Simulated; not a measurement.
## Mg₂CrIn₃S₈ — coordination and ³³S quadrupole coupling

Cell: a Materials Project structure (computed, not necessarily an observed phase), ions relaxed with PBE at fixed cell.

Space group R-3m:H (No. 166); a = 7.5979, c = 18.4954 Å, γ = 120.00°.

```
site  Wyckoff  site symmetry       x       y       z
  Mg       6c             3m  0.0000  0.0000  0.8745
  Cr       3b            -3m  0.0000  0.0000  0.5000
  In       9e           .2/m  0.1667  0.8333  0.3333
  S7      18h             .m  0.1510  0.8490  0.5791
  S9       6c             3m  0.0000  0.0000  0.2575
```

One atom of each set is listed; the run and its k-mesh use a cell of 14 atoms with edges of 7.57, 7.57, 7.57 Å.

Method: Kohn–Sham DFT, r2SCAN, plane waves and PAW, scalar-relativistic, collinear spin, 500 eV cutoff, Γ-centred 5×5×5 k-points, Fermi–Dirac smearing 0.02 eV. Start moments as typed (μB): 3 on each Cr, none on the rest.

Q(³³S) = -69.40 mb.

Problem. Order the S environments from the weakest to the strongest quadrupole coupling.
A. S7: 1 Cr at 2.47 Å, 1 Mg at 2.50 Å, 2 In at 2.65 Å
B. S9: 1 Mg at 2.44 Å, 3 In at 2.60 Å

Solution. B (1.31 MHz, η = 0.00), A (2.68 MHz, η = 0.07).

An axis of threefold or higher order runs through S9, so V_zz lies along it and η is zero. Like point charges on the first shell alone (each adding as 1/d³) would put S9 above S7: the kind of neighbour, the covalent part of each bond and the atoms beyond the first shell count as well.

The program didn't check the stability of this electronic state in full, so a lower one may lie near. Without spin–orbit coupling (the program notes it for In) the gradients can shift by some per cent, and by up to a factor of two, as the program warns. All moments are parallel here, as the start or the cell imposes; many such compounds order antiparallel, where fields and spin densities carried over to other atoms largely cancel. The magnetic order is the one that the run reached from its start moments, not necessarily the measured one.

The run behind this (14 atoms in its input) took 4.9 min of wall time on one thread of Arm Neoverse V1, with a peak memory of 2 GiB. The command was `dft run input.yaml --threads 1 --pin off --max-ram 3072MiB --backend cpu --events-out ev --progress --plain --runs-dir out`. The host was shared, so the time is rough. The program was a development build.
